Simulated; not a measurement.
A run. Input:

Input:
```yaml
crystal:
  lattice:
    - [3.9515326431, 0.0, 0.0]
    - [0.0, 3.9515326431, 0.0]
    - [0.0, 0.0, 3.9515326431]
  atoms:
    # started spin-polarised (site moments not shown); ended ferromagnetic
    - { symbol: Mn, position: [0.5, 0.0, 0.5] }
    - { symbol: Mn, position: [0.0, 0.5, 0.5] }
    - { symbol: Mn, position: [0.5, 0.5, 0.0] }
    - { symbol: Zn, position: [0.0, 0.0, 0.0] }
    - { symbol: N, position: [0.5, 0.5, 0.5] }
kpoints:
  mp_grid: { grid: [10, 10, 10] }
  band_path:
    path:
      - [[0.0, 0.0, 0.0], [0.0, 0.5, 0.0], [0.5, 0.5, 0.0], [0.0, 0.0, 0.0], [0.5, 0.5, 0.5], [0.0, 0.5, 0.0]]  # Γ-X-M-Γ-R-X
      - [[0.5, 0.5, 0.5], [0.5, 0.5, 0.0]]  # R-M
    npoints: 18
hamiltonian:
  xc: r2scan
  pseudopotentials: { kind: paw }
magnetization: { spin_polarized: true }
scf:
  n_extra_bands: 16
  convergence: { dr2_threshold: 0.0000000001 }
  occupations: { method: gaussian, width: 0.05 }
checkpoint: { write: metal.run }
output:
  forces: true
  stress: true
  eigenvalues: true
  cutoff_correction: 700 eV
  dos:
    e_range: [-15.0, 12.0]
    de: 0.05
    nscf_kmesh: { grid: [16, 16, 16] }
    projected: { site_lists: { cell: [Mn, N, Zn] } }
```

Output (shortened):

```
Pseudopotential: Mn, paw, valence charge 15
Pseudopotential: Zn, paw, valence charge 12
Pseudopotential: N, paw, valence charge 5
Functional definition: r2SCAN
Crystal: 5 atoms, lattice volume = 61.702 Å³
Basis set: ecut = 500 eV, 1551 PW (Γ), exchange–correlation on 120×120×120 points (64 copies of the dense FFT grid, shifted against one another)
Bands: 47, of which v1, the nominal top of the filled ones, is band 31 counted from 1 (30 counted from 0)
Symmetry: 48 space group operations
Space group: Pm-3m (ITA 221), of the structure as read, at distance tolerance 4.0e-5 Å
k-points: 56 of 1000
iter 1 solved again at ethr=2.61e-3 eV; its pass at ethr=3.10e-3 eV (dr2=1.62e0 eV) is discarded
SCF iter   1: F=—  HF=-15419.441415 eV  |F-HF|=—  |Δ(HF+E_count)|=         —  Δρ=5.44e-2 (↑5.44e-2 ↓2.07e-2)  dr2=1.56e0  dr2_τ=2.32e-2  dr2_m=4.48e-1  M=10.032 μB ∫|m|=10.734 μB  β_m=1.00  ethr=2.61e-3  ⟨swp⟩=3.1  Hψ=29719  notcnv=0
Mixer restart at iter 1: flushing history
preconditioner: auto → Kerker (q_TF=auto, 2.730 Å⁻¹)
spin=Collinear: Kerker preconditioning applied to the charge; magnetization (m = ρ↑ − ρ↓) channel mixes plain (no charge-response kernel on spin).
SCF iter   2: F=—  HF=-15420.165246 eV  |F-HF|=—  |Δ(HF+E_count)|=   7.24e-1  Δρ=1.97e-2 (↑1.97e-2 ↓1.82e-2)  dr2=6.23e-1  dr2_τ=9.29e-3  dr2_m=5.21e-3  M=9.948 μB ∫|m|=10.881 μB  β_m=1.00  ethr=2.52e-3  ⟨swp⟩=3.2  Hψ=10383  notcnv=0  defer=503  κ⁻¹=1.0e0(r=1)…
SCF iter   3: F=—  HF=-15422.290132 eV  |F-HF|=—  |Δ(HF+E_count)|=    2.12e0  Δρ=1.22e-2 (↑1.22e-2 ↓9.20e-3)  dr2=1.99e-1  dr2_τ=3.55e-3  dr2_m=3.85e-3  M=10.051 μB ∫|m|=11.023 μB  β_m=1.00  ethr=1.00e-3  ⟨swp⟩=2.6  Hψ=7936  notcnv=0  defer=632  κ⁻¹=2.4e-1(r=2)
SCF iter   4: F=—  HF=-15423.183621 eV  |F-HF|=—  |Δ(HF+E_count)|=         —  Δρ=9.85e-3 (↑9.85e-3 ↓7.78e-3)  dr2=1.90e-1  dr2_τ=1.63e-3  dr2_m=1.42e-3  M=10.100 μB ∫|m|=11.089 μB  β_m=1.00  ethr=3.21e-4  ⟨swp⟩=2.0  Hψ=6413  notcnv=0  defer=632
Mixer restart at iter 4: flushing history
SCF iter   5: F=—  HF=-15423.669475 eV  |F-HF|=—  |Δ(HF+E_count)|=   4.86e-1  Δρ=8.18e-3 (↑8.18e-3 ↓7.17e-3)  dr2=1.83e-1  dr2_τ=9.47e-4  dr2_m=3.19e-4  M=10.130 μB ∫|m|=11.115 μB  β_m=1.00  ethr=3.06e-4  ⟨swp⟩=2.0  Hψ=6882  notcnv=0  defer=631  κ⁻¹=1.0e0(r=1)…
SCF iter   6: F=—  HF=-15423.946931 eV  |F-HF|=—  |Δ(HF+E_count)|=   2.77e-1  Δρ=7.21e-3 (↑7.21e-3 ↓6.33e-3)  dr2=1.67e-1  dr2_τ=5.67e-4  dr2_m=2.94e-4  M=10.158 μB ∫|m|=11.139 μB  β_m=1.00  ethr=2.95e-4  ⟨swp⟩=2.0  Hψ=6762  notcnv=0  defer=631  κ⁻¹=5.1e-2(r=2)
SCF iter   7: F=—  HF=-15424.295996 eV  |F-HF|=—  |Δ(HF+E_count)|=   3.49e-1  Δρ=3.07e-3 (↑3.07e-3 ↓2.95e-3)  dr2=2.00e-2  dr2_τ=1.13e-4  dr2_m=2.02e-3  M=10.198 μB ∫|m|=11.195 μB  β_m=1.00  ethr=2.70e-4  ⟨swp⟩=3.0  Hψ=8969  notcnv=0  defer=633  κ⁻¹=2.1e-3(r=3)
SCF iter   8: F=—  HF=-15424.293208 eV  |F-HF|=—  |Δ(HF+E_count)|=   2.79e-3  Δρ=2.13e-3 (↑2.13e-3 ↓1.88e-3)  dr2=7.90e-3  dr2_τ=7.36e-5  dr2_m=3.26e-5  M=10.198 μB ∫|m|=11.202 μB  β_m=1.00  ethr=3.23e-5  ⟨swp⟩=2.0  Hψ=7064  notcnv=0  defer=637  κ⁻¹=7.4e-4(r=4)
SCF iter  22: F=-15424.293570 eV  HF=-15424.293570 eV  |F-HF|=1.64e-11  |Δ(HF+E_count)|=  4.55e-11  Δρ=1.51e-7 (↑9.60e-8 ↓1.51e-7)  dr2=1.28e-11  dr2_τ=6.75e-13  dr2_m=1.06e-12  M=10.198 μB ∫|m|=11.204 μB  ethr=1.00e-12  ⟨swp⟩=8.6  Hψ=24267  notcnv=0
SCF 1 converged in 22 iterations: F = -15424.293570 eV  dr2 = 1.28e-11
Stability not checked (another_mixer)
NSCF: frozen V_eff on 110 k-points
NSCF: frozen V_eff on 165 k-points
SCF converged after 22 iterations
Magnetization: 10.1978 μB (36.0989 up, 25.9011 down)
Absolute magnetization: 11.1991 μB (∫|ρ↑−ρ↓|, with the PAW one-centre terms)
Spin contamination: 0.3626 ħ² per cell (⟨S²⟩ above its minimum at these occupations)
Per-site moments (μB) at R_I (Å): [(3.0856768092440867, 0.8150036076393751), (3.085676809244087, 0.8150036076393751), (3.085676809244089, 0.8150036076393751), (-0.19792768738544603, 1.1525891553066048), (-0.04383159104966087, 0.8150036076393751)]
Free energy (F): -15424.293570 eV
Harris-Foulkes:  -15424.293570 eV  (|F-HF|=1.64e-11)
Internal energy: -15424.291551 eV  (E = F + TS)
E sigma→0 (E₀):  -15424.292561 eV
Entropy (-TS):   -0.002019 eV (-0.404 meV/atom)
Estimated correction to a cutoff of 700 eV: -0.012132 eV
Fermi energy:    14.868608 eV
--- Per-component energies (eV) ---
  E_band       = -685.570223
  E_kinetic    = 1172.825839
  E_local      = -7451.892318  (includes V_loc(G=0)·N_el)
  E_nonlocal   = 1403.589348
  E_hartree    = 3075.792533
  E_xc         = -511.350105
  E_vxc        = -620.853162  (∫ρ·V_xc dr)
  E_paw        = -5915.879074  (= ΣΔE_a)
  E_vpaw       = -1381.862301  (= ΣTr[D̂ρ^β])
  E_aug_tail   = -0.000035  (compensation charges beyond the density's cutoff)
  E_vtau       = 41.037309  (kinetic-family band-sum trace: ∫τ·v_τ [+ j·A + Jᵃ·Aᵃ] dr)
  E_ewald      = -7196.316428
  E_core_change = -1.061313  (= ΣΔE_core)
  E_smearing   = -0.002019  (= −TS)
  E_closure    = 0.000000  (closes the sum)
  Σ components = -15424.293570   (vs F -15424.293570, Δ=0.00e0)
  [band-id]    e_kinetic+e_local+e_nonlocal+2·e_hartree+e_vxc+e_vpaw+e_augmentation_tail+e_vtau = -685.570252   (vs E_band -685.570223, Δ=-2.92e-5)
--- Forces (eV/Å), atoms counted from 1 ---
  atom   1  Mn     0.00000000     0.00000000     0.00000000
  atom   2  Mn     0.00000000     0.00000000     0.00000000
  atom   3  Mn     0.00000000     0.00000000     0.00000000
  atom   4  Zn     0.00000000     0.00000000     0.00000000
  atom   5  N      0.00000000     0.00000000     0.00000000
  max |Σ_I F_I| component: 0.0 eV/Å
--- Stress (GPa, compression-positive) ---
       -0.000544       0.000000       0.000000
        0.000000      -0.000544       0.000000
        0.000000       0.000000      -0.000544
  P = ⅓ Tr σ = -0.0005 GPa (-0.005 kbar)
--- Band table (eV; the first three rows and the last of 112) ---
  k-point 0 ↑: bands = ["-70.0509", "-70.0162", "-70.0162", "-37.6103", "-37.6103", "-37.6103", "-37.5140", "-37.5140", "-37.5140", "-37.4541", "-37.4541", "-37.4541", "-3.3517", "6.6306", "6.9940", "6.9940", "7.1132", "7.1132", "7.1132", "9.5834", "9.5834", …
  k-point 1 ↑: bands = ["-70.0501", "-70.0169", "-70.0162", "-37.6081", "-37.6081", "-37.6067", "-37.5146", "-37.5146", "-37.5141", "-37.4582", "-37.4557", "-37.4557", "-3.3088", "6.6883", "7.0043", "7.0121", "7.1139", "7.1139", "7.1177", "9.2673", "9.4412", …
  k-point 2 ↑: bands = ["-70.0479", "-70.0191", "-70.0162", "-37.6020", "-37.6020", "-37.5963", "-37.5164", "-37.5164", "-37.5145", "-37.4699", "-37.4600", "-37.4600", "-3.1930", "6.7777", "7.0310", "7.1002", "7.1151", "7.1151", "7.1294", "8.6657", "9.2024", …
  k-point 55 ↓: bands = ["-65.1265", "-65.1265", "-65.1265", "-33.1055", "-32.8056", "-32.8056", "-32.6040", "-32.6040", "-32.6040", "-32.4507", "-32.4507", "-32.4507", "-1.8210", "6.6825", "6.6825", "6.6825", "7.3166", "7.3166", "7.7775", "7.7775", "7.7775", …
```

Cost: roughly 4 core-minutes on shared cores.

The workflow started from a Materials Project entry (that database holds measured and hypothetical structures alike); the Crystallography Open Database files this formula in space group No. 221, but the cells were not matched. Its standing as an ambient phase is unchecked. Symmetry was held in the r²SCAN relaxation; its stability against distortions is not shown here. Magnetic state: ferromagnetic, chosen from 4 collinear starts compared on coarse meshes (ties went to the first, and starts can fall back to one state), not a proven ground state. Other orbital occupations within this spin state were not tried. No Hubbard U is applied. For itinerant 3d metals, meta-GGAs of the SCAN family and hybrids are commonly reported to give too large moments.

Potentials: the later of the program's two PAW sets.

The program is a plane-wave DFT code.
